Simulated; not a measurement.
LaCuSeO:
```yaml
crystal:
  lattice:
    - [4.01623, 0.00000, 0.00000]
    - [0.00000, 4.01623, 0.00000]
    - [0.00000, 0.00000, 8.63753]
  atoms:
    - { symbol: La, position: [0.00000, 0.50000, 0.85727] }
    - { symbol: La, position: [0.50000, 0.00000, 0.14273] }
    - { symbol: Cu, position: [0.50000, 0.50000, 0.50000] }
    - { symbol: Cu, position: [0.00000, 0.00000, 0.50000] }
    - { symbol: Se, position: [0.00000, 0.50000, 0.33142] }
    - { symbol: Se, position: [0.50000, 0.00000, 0.66858] }
    - { symbol: O, position: [0.50000, 0.50000, 0.00000] }
    - { symbol: O, position: [0.00000, 0.00000, 0.00000] }
```

Relaxed with PBEsol. Special points in fractions of this cell's reciprocal vectors: Γ (0.000, 0.000, 0.000); X (0.000, 0.500, 0.000); M (0.500, 0.500, 0.000); Z (0.000, 0.000, 0.500); R (0.000, 0.500, 0.500); A (0.500, 0.500, 0.500).

### Question
List the band energies nearest the valence-band maximum at these points for DFT-PBEsol with spin–orbit coupling with PAW potentials.

### Answer
In eV from the valence-band maximum; about four levels below and three above (degenerate sets whole), none deeper than 8.9 eV; points with the same levels are listed once.

```tsv
k	below	above
Γ	-0.12 -0.12 0.00 0.00	1.35 1.35 1.59 1.59
X	-0.87 -0.87 -0.87 -0.87	1.99 1.99 1.99 1.99
M	-1.42 -1.42 -1.42 -1.42	2.33 2.33 2.33 2.33
Z	-0.26 -0.26 -0.14 -0.14	1.41 1.41 1.84 1.84
R	-0.82 -0.82 -0.82 -0.82	2.02 2.02 2.02 2.02
A	-1.42 -1.42 -1.42 -1.42	2.50 2.50 2.50 2.50
```

Space group P4/nmm. The workflow started from a Materials Project entry (that database holds measured and hypothetical structures alike); the Crystallography Open Database files this formula in space group No. 129, but the cells were not matched. Its standing as an ambient phase is unchecked. Symmetry was held in the PBEsol relaxation; its stability against distortions is not shown here. The run is not spin-polarised. No Hubbard U is applied.

Potentials: the later of the program's two PAW sets.
